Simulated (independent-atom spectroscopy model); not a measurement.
# DyZnIn: ion backscattering

Material: DyZnIn, density 8.469 g/cm³ (from a DFT-relaxed cell). Calculated for a thin film: kinematic factor at the mean atomic weight, Rutherford cross section in the laboratory frame with L'Ecuyer screening, area = atoms × cross section. Energy loss, isotope splitting and nuclear resonances are left out, resolution is ideal, and atoms about as light as the ion give no peak.

Input settings:

```yaml
task: "rbs"
elements: ["Dy", "Zn", "In"]
counts: [1, 1, 1]
density: 8.469   # g/cm^3
ion: "He"
ion_energy: 2.0   # MeV
scattering_angle: 170   # deg
```

Conditions: 2 MeV ⁴He ions, scattering angle 170°.

```csv
energy (keV),assignment,relative intensity,kinematic factor,cross section (b/sr)
1568,Zn,20.7,0.7840,1.17
1741,In,55.3,0.8707,3.12
1814,Dy,100.0,0.9068,5.65
```

Problem. How do the shares of the listed intensity compare with the atomic fractions?

Solution. Dy: 56.8 % of the intensity, 33.3 % of the atoms; In: 31.4 % of the intensity, 33.3 % of the atoms; Zn: 11.8 % of the intensity, 33.3 % of the atoms. The Rutherford cross section grows roughly as Z².
